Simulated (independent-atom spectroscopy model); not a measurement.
X-ray reflectivity of TaN / Si

Model calculation of the specular X-ray reflectivity by Parratt recursion with Névot-Croce roughness and Henke factors; no beam divergence or background; θ is the grazing angle of incidence, not 2θ. Photon energy 6930.3 eV; layers from the top.

| layer | density (g/cm³) | thickness (nm) | roughness of its top (nm) |
| --- | --- | --- | --- |
| TaN | 13.05 | 49.8 | 0.62 |
| Si | 2.33 | substrate | 0.8 |

(θ (°), log₁₀ R): (0.070, -0.01), (0.090, -0.01), (0.110, -0.02), (0.130, -0.02), (0.150, -0.02), (0.170, -0.03), (0.190, -0.03), (0.210, -0.04), (0.230, -0.04), (0.250, -0.04), (0.270, -0.05), (0.290, -0.05), (0.310, -0.06), (0.330, -0.06), (0.350, -0.07), (0.370, -0.08), (0.390, -0.09), (0.410, -0.10), (0.430, -0.11), (0.450, -0.13), (0.470, -0.15), (0.490, -0.18), (0.510, -0.23), (0.530, -0.33), (0.550, -0.49), (0.570, -0.68), (0.590, -0.80), (0.610, -0.98), (0.630, -1.07), (0.650, -1.11), (0.670, -1.35), (0.690, -1.37), (0.710, -1.34), (0.730, -1.57), (0.750, -1.72), (0.770, -1.57), (0.790, -1.64), (0.810, -1.95), (0.830, -1.96), (0.850, -1.79), (0.870, -1.89), (0.890, -2.23), (0.910, -2.23), (0.930, -2.02), (0.950, -2.07), (0.970, -2.40), (0.990, -2.54), (1.010, -2.27), (1.030, -2.23), (1.050, -2.48), (1.070, -2.81), (1.090, -2.59), (1.110, -2.42), (1.130, -2.53), (1.150, -2.90), (1.170, -2.97), (1.190, -2.68), (1.210, -2.63), (1.230, -2.86), (1.250, -3.24)

The reflectivity stays below one half from 0.53° on. Away from its ends the grid shows 7 minima deeper than 0.02 in log₁₀ R, and log₁₀ R is -3.2 at 1.25°.
